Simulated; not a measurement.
**A decomposition energy, worked out: Hf3Si2N**

The calculation used an electronic-structure code, DFT PBE, scalar-relativistic, plane waves, PAW. All cells share a 420 eV cutoff and Γ-centred k meshes spaced at most about 0.3 Å⁻¹ (about 0.25 or finer for metals, 2π included). No spin polarisation.

The zero of energy is the elements' standard structures at the same level (N₂ as a molecule); no fitted shifts are applied.

Temperature and zero-point effects are left out. These runs have no spin–orbit coupling, which can matter for Hf.

A trial structure of Hf3Si2N (reached from: Sc2AlCo3 type (R-3m); relaxed: space group R-3m (No. 166), a = 5.979 Å, c = 9.394 Å) has a formation energy of -0.548 eV/atom. It holds Si–Si pairs (shortest 2.22 Å). At its composition the lowest mixture among the elements and 14 reference phases computed alike (others may be missing) consists of these:

| phase | source | ΔE_f (eV/atom) |
| --- | --- | --- |
| HfN (Fm-3m) | textbook type | -1.657 |
| HfSi (Pnma) | Materials Project | -0.813 |

Question: Write the balanced decomposition and find its energy per atom, per formula unit and per mole of formula units.

Answer: Balancing Hf, Si and N gives Hf3Si2N → HfN + 2 HfSi. The left side holds 6 atoms, and the products take 2/6 (HfN) and 4/6 (HfSi) of them. The mixture therefore lies at 2/6 × (-1.657) + 4/6 × (-0.813) = -1.094 eV/atom. The reaction energy is -1.094 − (-0.548) = -0.546 eV/atom. Times 6 atoms that is -3.276 eV per Hf3Si2N, and times 96.485 it is -316 kJ per mole of Hf3Si2N. Decomposition is downhill, so the trial structure is unstable against this mixture.
